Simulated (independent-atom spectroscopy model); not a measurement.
Calculated for a thin film: kinematic factor at the mean atomic weight, Rutherford cross section in the laboratory frame with L'Ecuyer screening, area = atoms × cross section. Energy loss, isotope splitting and nuclear resonances are left out, resolution is ideal, and atoms about as light as the ion give no peak. Conditions: 3 MeV ⁷Li ions, scattering angle 170°.

Question: Which composition gives this spectrum?

```tsv
energy (keV)	relative intensity
463	1.3
1486	2.9
2618	100.0
```

In this model the signal per atom, relative to the largest, is 0.00652 for the peak at 463, 0.0583 for the peak at 1486, 1.00 for the peak at 2618.

A. Ca₂Tl₂O₅
B. CaTl₂O₄
C. Ca₃TlO₅
D. Ca₄Tl₃O₉

Answer: B. Assignments: 463 O, 1486 Ca, 2618 Tl. Intensity over signal per atom gives O 1.3/0.00652 ≈ 200, Ca 2.9/0.0583 ≈ 50, Tl 100.0/1.00 ≈ 100, in the ratio 4 : 1 : 2.
